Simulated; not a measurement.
Relaxed ZrSe₂ (CdI2 type):

```
ZrSe2
1.0
    3.73512     0.00000     0.00000
   -1.86756     3.23471     0.00000
    0.00000     0.00000     6.03104
Zr Se
1 2
Direct
  0.00000   0.00000   0.00000
  0.33333   0.66667   0.26509
  0.66667   0.33333   0.73491
```

Computed with PBE-D3(BJ) (plane waves to 420 eV, PAW, scalar-relativistic). k mesh 12×12×6 (Γ-centred), Fermi-Dirac smearing 0.05 eV. With partly filled bands, energies and forces of such displacements shift with the k mesh and the smearing. At this level the bands of ZrSe2 touch or barely overlap; measurements give the solid a gap. The PAW data are the program's earlier set. ZrSe2 is run without spin polarisation. ZrSe2 was relaxed with its symmetry unable to fall.

One atom of the cell was then moved (with its periodic images), all else fixed, and the forces (eV/Å) came out as:

| atom | Fx | Fy | Fz |
|---|---|---|---|
| Zr1 | 0.991 | 3.263 | 5.665 |
| Se2 | -0.293 | -0.203 | -1.496 |
| Se3 | -0.698 | -3.060 | -4.169 |

Which atom was moved, and by which vector (Å)?

Zr1, by (-0.31, -0.31, -0.31), 0.54 Å in all.

(For displaced atoms, the force is minus the slope of the energy, and its curvature is a force constant, which sets phonon frequencies.)
